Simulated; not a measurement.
NiMo2B2 (space group Immm)

```
CELL_PARAMETERS angstrom
     -1.58358     2.26134     3.52318
      1.58358    -2.26134     3.52318
      1.58358     2.26134    -3.52318
ATOMIC_POSITIONS crystal
  Ni 0.00000 0.00000 0.00000
  B  0.70344 0.50000 0.20344
  B  0.29656 0.50000 0.79656
  Mo 0.69968 0.19968 0.50000
  Mo 0.30032 0.80032 0.50000
```

Equation-of-state scan: isotropic scaling of the cell above, V₀ being its volume. The atoms relax within the cell's symmetry.

The numbers are results of PBEsol (plane waves to 420 eV, PAW, scalar-relativistic), not measurements. k mesh 13×13×13 (Γ-centred), Fermi-Dirac smearing 0.05 eV. The energy includes the smearing's −TS. Stress and pressure are positive under compression. With the shape held, the modulus is that of even scaling; a crystal free to change shape is softer. NiMo2B2 is run without spin polarisation. NiMo2B2 was relaxed with its symmetry unable to fall. ΔE is measured from the relaxed starting cell. The last digit holds for this mesh only.

```json
[
 {"V (Å³/atom)": "8.478", "ΔE (meV/atom)": "350.7"},
 {"V (Å³/atom)": "8.801", "ΔE (meV/atom)": "withheld"},
 {"V (Å³/atom)": "9.124", "ΔE (meV/atom)": "111.0"},
 {"V (Å³/atom)": "9.447", "ΔE (meV/atom)": "46.4"},
 {"V (Å³/atom)": "9.770", "ΔE (meV/atom)": "10.9"},
 {"V (Å³/atom)": "10.093", "ΔE (meV/atom)": "0.0"},
 {"V (Å³/atom)": "10.416", "ΔE (meV/atom)": "9.7"},
 {"V (Å³/atom)": "10.739", "ΔE (meV/atom)": "36.8"},
 {"V (Å³/atom)": "11.062", "ΔE (meV/atom)": "78.4"},
 {"V (Å³/atom)": "11.385", "ΔE (meV/atom)": "132.1"},
 {"V (Å³/atom)": "11.708", "ΔE (meV/atom)": "195.9"}
]
```

Task: Fit a third-order Birch-Murnaghan form (E₀, V₀, B₀, B₀′ free) to the given rows and predict ΔE at V = 8.801.

Result: Least squares on the 10 given rows: ΔE = E₀ + (9V₀B₀/16)·y²·[2 + (B₀′ − 4)y], y = (V₀/V)^(2/3) − 1, with V₀ = 10.094 Å³/atom, B₀ = 317.6 GPa (160.2 GPa = 1 eV/Å³; the term in eV is multiplied by 1000), B₀′ = 4.40, E₀ = 0.14 meV/atom; root-mean-square residual 0.18 meV/atom. At 8.801 the fit gives 210.2 meV/atom; the calculation gives 210.3 meV/atom, so the interpolation is off by -0.1 (-0.0 %). For the pressure the fit gives 58.9 GPa against the computed 58.8 GPa.

(A scan under strain: stresses follow from slopes of the energy per volume, elastic moduli from its curvatures.)
